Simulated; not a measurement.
K₈Br₃Cl₄: nudged elastic band, vacancy jump

Theory: DFT PBEsol, scalar-relativistic, plane waves, PAW. Settings: plane waves to 420 eV, k-mesh 3×3×4 (Γ-centred), Gaussian smearing 0.05 eV. No spin polarisation.

5 inner image(s), climbing immediate, force tolerance 0.05 eV/Å, at most 60 iterations, fixed cell. The cell carries a charge of +1 e on a uniform background, with no finite-size correction, so the barrier is rough in so small a cell.

It took 14 min on 4 threads of Arm Neoverse V1 (shared host), peak memory 3.7 GiB.

Command:
```bash
dft run input.yaml --threads 4 --pin off --max-ram 9216MiB --backend cpu --events-out ev --progress --plain --runs-dir out
```

Input:
```yaml
crystal:
  lattice:
    - [4.5175371072, -7.8246037947, 0.0]
    - [-4.5175371072, -7.8246037947, 0.0]
    - [0.0, -5.2164025298, -7.3963451505]
  atoms:
    - { symbol: K, position: [0.2461326489, 0.2461326489, 0.7616019703] }
    - { symbol: K, position: [0.7356566648, 0.2560227502, 0.7726638604] }
    - { symbol: K, position: [0.2560227502, 0.7356566648, 0.7726638604] }
    - { symbol: K, position: [0.7356568149, 0.7356568149, 0.7726637934] }
    - { symbol: K, position: [0.7538673511, 0.7538673511, 0.2383980297] }
    - { symbol: K, position: [0.2643433352, 0.7439772498, 0.2273361396] }
    - { symbol: K, position: [0.7439772498, 0.2643433352, 0.2273361396] }
    - { symbol: K, position: [0.2643431851, 0.2643431851, 0.2273362066] }
    - { symbol: Br, position: [0.5, 0.0, 0.5] }
    - { symbol: Br, position: [0.0, 0.5, 0.5] }
    - { symbol: Br, position: [0.5, 0.5, 0.5] }
    - { symbol: Cl, position: [0.5, 0.5, 0.0] }
    - { symbol: Cl, position: [0.0, 0.5, 0.0] }
    - { symbol: Cl, position: [0.5, 0.0, 0.0] }
    - { symbol: Cl, position: [0.0, 0.0, 0.0] }
total_charge: 1
basis:
  ecutwfc: 420
kpoints:
  mp_grid: { grid: [3, 3, 4] }
hamiltonian:
  xc: pbesol
scf:
  occupations: { method: gaussian, width: 0.05 }
output:
  forces: true
neb:
  images: 5
  f_tol: 0.05
  max_iterations: 60
  order_check: false
  final_atoms:
    - { symbol: K, position: [0.2356567902, 0.2356567902, 0.7726637657] }
    - { symbol: K, position: [0.7560226686, 0.2356566976, 0.7726638321] }
    - { symbol: K, position: [0.2356566976, 0.7560226686, 0.7726638321] }
    - { symbol: K, position: [0.7461326554, 0.7461326554, 0.7616019536] }
    - { symbol: K, position: [0.7643432098, 0.7643432098, 0.2273362343] }
    - { symbol: K, position: [0.2439773314, 0.7643433024, 0.2273361679] }
    - { symbol: K, position: [0.7643433024, 0.2439773314, 0.2273361679] }
    - { symbol: K, position: [0.2538673446, 0.2538673446, 0.2383980464] }
    - { symbol: Br, position: [0.5, 0.0, 0.5] }
    - { symbol: Br, position: [0.0, 0.5, 0.5] }
    - { symbol: Br, position: [0.0, 1.0, 0.5] }
    - { symbol: Cl, position: [0.5, 0.5, 0.0] }
    - { symbol: Cl, position: [0.0, 0.5, 0.0] }
    - { symbol: Cl, position: [0.5, 0.0, 0.0] }
    - { symbol: Cl, position: [0.0, 0.0, 0.0] }
  climbing: immediate
```

Output (its end):
```
...
    - [0.0, -5.2164025298, -7.3963451505]
  atoms:
    - { symbol: K, position: [0.227222242810379, 0.28462682173969794, 0.7513020274610772] }
    - { symbol: K, position: [0.7459407007233545, 0.24594079580624245, 0.7640835494510634] }
    - { symbol: K, position: [0.2427814066810975, 0.7427813199446899, 0.8273755159506384] }
    - { symbol: K, position: [0.7846267975226187, 0.7272222064950842, 0.7513020621598361] }
    - { symbol: K, position: [0.7153731765362337, 0.7727777555847914, 0.24869796615888176] }
    - { symbol: K, position: [0.2572186824927387, 0.757218598640526, 0.17262446869714465] }
    - { symbol: K, position: [0.754059210670329, 0.2540593048149964, 0.23591645849672144] }
    - { symbol: K, position: [0.27277778333719505, 0.21537320228541293, 0.24869794367281658] }
    - { symbol: Br, position: [0.5081397648123587, 0.008139762993854854, 0.5219992286825266] }
    - { symbol: Br, position: [-0.008139756374516222, 0.49186023752521796, 0.4780007584877577] }
    - { symbol: Br, position: [0.25000001411140577, 0.7499999765730974, 0.49999999717808147] }
    - { symbol: Cl, position: [0.5256996190993001, 0.47430037139192804, 8.545793702130754e-9] }
    - { symbol: Cl, position: [-0.00968892746395445, 0.4903110531900773, 0.035277014826007994] }
    - { symbol: Cl, position: [0.5096889281249921, 0.009688948165397514, -0.035277008023736595] }
    - { symbol: Cl, position: [-0.025699643083531294, 0.02569964484898659, 8.255390012643279e-9] }
```

The calculation finished and met its thresholds.

Final band:

```
image s (Å)  ΔE (eV)
    0  0.000    0.000
    1  0.870    0.135
    2  1.740    0.478
    3  2.615    0.657
    4  3.491    0.478
    5  4.361    0.135
    6  5.231    0.000
```

Highest image over the start 0.657 eV, over the end 0.657 eV. The order of the saddle wasn't checked, and a path that keeps a symmetry can read too high.

By iteration:

```csv
iteration,largest band force component (eV/Å),highest image (eV)
1,3.412,2.417
2,1.340,1.203
3,0.522,0.749
4,0.146,0.667
5,0.033,0.659
6,0.027,0.657
```

Images of the last band (Å, true forces in eV/Å):

```xyz
15
Lattice="4.518 -7.825 0.000 -4.518 -7.825 0.000 0.000 -5.216 -7.396" Properties=species:S:1:pos:R:3:forces:R:3 pbc="T T T" image=0 dE_eV=0.0000
K     0.000   -7.825   -5.633    0.000    0.000    0.003
K     2.167  -11.790   -5.715   -0.002   -0.001   -0.003
K    -2.167  -11.790   -5.715    0.002   -0.001   -0.003
K     0.000  -15.543   -5.715    0.000    0.002   -0.003
K     0.000  -13.041   -1.763    0.000    0.000   -0.003
K    -2.167   -9.076   -1.681    0.002    0.001    0.003
K     2.167   -9.076   -1.681   -0.002    0.001    0.003
K     0.000   -5.323   -1.681    0.000   -0.002    0.003
Br    2.259   -6.521   -3.698    0.000    0.000    0.000
Br   -2.259   -6.521   -3.698    0.000    0.000    0.000
Br    0.000  -10.433   -3.698    0.000    0.000    0.000
Cl    0.000   -7.825    0.000    0.000    0.000    0.000
Cl   -2.259   -3.912    0.000    0.000    0.000    0.000
Cl    2.259   -3.912    0.000    0.000    0.000    0.000
Cl    0.000    0.000    0.000    0.000    0.000    0.000
15
Lattice="4.518 -7.825 0.000 -4.518 -7.825 0.000 0.000 -5.216 -7.396" Properties=species:S:1:pos:R:3:forces:R:3 pbc="T T T" image=1 dE_eV=0.1353
K    -0.108   -7.863   -5.603    0.016    0.021   -0.015
K     2.092  -11.728   -5.624   -0.050    0.010    0.008
K    -2.275  -11.903   -5.893   -0.013    0.037    0.058
K     0.191  -15.576   -5.689   -0.048    0.028   -0.021
K    -0.108  -13.003   -1.794    0.016   -0.021    0.015
K    -2.275   -8.963   -1.504   -0.013   -0.037   -0.058
K     2.092   -9.138   -1.772   -0.050   -0.010   -0.008
K     0.191   -5.290   -1.707   -0.048   -0.028    0.021
Br    2.305   -6.663   -3.802   -0.009    0.034    0.015
Br   -2.213   -6.378   -3.594   -0.009   -0.034   -0.015
Br   -0.617  -10.433   -3.698    0.290    0.000    0.000
Cl    0.076   -7.825    0.000   -0.048    0.000    0.000
Cl   -2.217   -3.949   -0.157   -0.014    0.004    0.035
Cl    2.301   -3.876    0.157   -0.014   -0.004   -0.035
Cl   -0.188    0.000    0.000   -0.006    0.000    0.000
15
Lattice="4.518 -7.825 0.000 -4.518 -7.825 0.000 0.000 -5.216 -7.396" Properties=species:S:1:pos:R:3:forces:R:3 pbc="T T T" image=2 dE_eV=0.4783
K    -0.200   -7.921   -5.560    0.009   -0.015    0.013
K     2.175  -11.748   -5.652   -0.045    0.020    0.018
K    -2.295  -11.993   -6.043   -0.039    0.041    0.041
K     0.251  -15.648   -5.633   -0.032    0.026   -0.017
K    -0.200  -12.945   -1.836    0.009    0.015   -0.013
K    -2.295   -8.872   -1.353   -0.039   -0.041   -0.041
K     2.175   -9.118   -1.744   -0.045   -0.020   -0.018
K     0.251   -5.218   -1.763   -0.032   -0.026    0.017
Br    2.288   -6.740   -3.843   -0.007    0.016    0.009
Br   -2.229   -6.301   -3.553   -0.007   -0.016   -0.009
Br   -1.409  -10.433   -3.698    0.337    0.000    0.000
Cl    0.159   -7.825    0.000   -0.037    0.000    0.000
Cl   -2.231   -3.950   -0.236   -0.011    0.005    0.020
Cl    2.286   -3.875    0.236   -0.011   -0.005   -0.020
Cl   -0.233    0.000    0.000   -0.048    0.000    0.000
15
Lattice="4.518 -7.825 0.000 -4.518 -7.825 0.000 0.000 -5.216 -7.396" Properties=species:S:1:pos:R:3:forces:R:3 pbc="T T T" image=3 dE_eV=0.6572
K    -0.259   -7.924   -5.557   -0.004    0.006    0.000
K     2.259  -11.747   -5.651    0.000   -0.008   -0.010
K    -2.259  -12.028   -6.120    0.000    0.027    0.004
K     0.259  -15.749   -5.557    0.004    0.006    0.000
K    -0.259  -12.941   -1.839   -0.004   -0.006    0.000
K    -2.259   -8.838   -1.277    0.000   -0.027   -0.004
K     2.259   -9.119   -1.745    0.000    0.008    0.010
K     0.259   -5.117   -1.839    0.004   -0.006    0.000
Br    2.259   -6.763   -3.861    0.000   -0.004   -0.003
Br   -2.259   -6.278   -3.535    0.000    0.004    0.003
Br   -2.259  -10.433   -3.698    0.000    0.000    0.000
Cl    0.232   -7.825    0.000   -0.008    0.000    0.000
Cl   -2.259   -3.945   -0.261    0.000   -0.007    0.001
Cl    2.259   -3.880    0.261    0.000    0.007   -0.001
Cl   -0.232    0.000    0.000    0.008    0.000    0.000
15
Lattice="4.518 -7.825 0.000 -4.518 -7.825 0.000 0.000 -5.216 -7.396" Properties=species:S:1:pos:R:3:forces:R:3 pbc="T T T" image=4 dE_eV=0.4783
K    -0.251   -7.823   -5.633    0.032    0.026   -0.017
K     2.342  -11.748   -5.652    0.045    0.020    0.018
K    -2.222  -11.993   -6.043    0.039    0.041    0.041
K     0.200  -15.745   -5.560   -0.009   -0.015    0.013
K    -0.251  -13.042   -1.763    0.032   -0.026    0.017
K    -2.222   -8.872   -1.353    0.039   -0.041   -0.041
K     2.342   -9.118   -1.744    0.045   -0.020   -0.018
K     0.200   -5.120   -1.836   -0.009    0.015   -0.013
Br    2.229   -6.740   -3.843    0.007    0.016    0.009
Br   -2.288   -6.301   -3.553    0.007   -0.016   -0.009
Br   -3.109  -10.433   -3.698   -0.337    0.000    0.000
Cl    0.233   -7.825    0.000    0.048    0.000    0.000
Cl   -2.286   -3.950   -0.236    0.011    0.005    0.020
Cl    2.231   -3.875    0.236    0.011   -0.005   -0.020
Cl   -0.159    0.000    0.000    0.037    0.000    0.000
15
Lattice="4.518 -7.825 0.000 -4.518 -7.825 0.000 0.000 -5.216 -7.396" Properties=species:S:1:pos:R:3:forces:R:3 pbc="T T T" image=5 dE_eV=0.1353
K    -0.191   -7.751   -5.689    0.048    0.028   -0.021
K     2.425  -11.728   -5.624    0.050    0.010    0.008
K    -2.243  -11.903   -5.893    0.013    0.037    0.058
K     0.108  -15.687   -5.603   -0.016    0.021   -0.015
K    -0.191  -13.115   -1.707    0.048   -0.028    0.021
K    -2.243   -8.963   -1.504    0.013   -0.037   -0.058
K     2.425   -9.138   -1.772    0.050   -0.010   -0.008
K     0.108   -5.178   -1.794   -0.016   -0.021    0.015
Br    2.213   -6.663   -3.802    0.009    0.034    0.015
Br   -2.305   -6.378   -3.594    0.009   -0.034   -0.015
Br   -3.901  -10.433   -3.698   -0.290    0.000    0.000
Cl    0.188   -7.825    0.000    0.006    0.000    0.000
Cl   -2.301   -3.949   -0.157    0.014    0.004    0.035
Cl    2.217   -3.876    0.157    0.014   -0.004   -0.035
Cl   -0.076    0.000    0.000    0.048    0.000    0.000
15
Lattice="4.518 -7.825 0.000 -4.518 -7.825 0.000 0.000 -5.216 -7.396" Properties=species:S:1:pos:R:3:forces:R:3 pbc="T T T" image=6 dE_eV=0.0000
K     0.000   -7.718   -5.715    0.000    0.002   -0.003
K     2.351  -11.790   -5.715    0.002   -0.001   -0.003
K    -2.351  -11.790   -5.715   -0.002   -0.001   -0.003
K     0.000  -15.649   -5.633    0.000    0.000    0.003
K     0.000  -13.147   -1.681    0.000   -0.002    0.003
K    -2.351   -9.076   -1.681   -0.002    0.001    0.003
K     2.351   -9.076   -1.681    0.002    0.001    0.003
K     0.000   -5.216   -1.763    0.000    0.000   -0.003
Br    2.259   -6.521   -3.698    0.000    0.000    0.000
Br   -2.259   -6.521   -3.698    0.000    0.000    0.000
Br   -4.518  -10.433   -3.698    0.000    0.000    0.000
Cl    0.000   -7.825    0.000    0.000    0.000    0.000
Cl   -2.259   -3.912    0.000    0.000    0.000    0.000
Cl    2.259   -3.912    0.000    0.000    0.000    0.000
Cl    0.000    0.000    0.000    0.000    0.000    0.000
```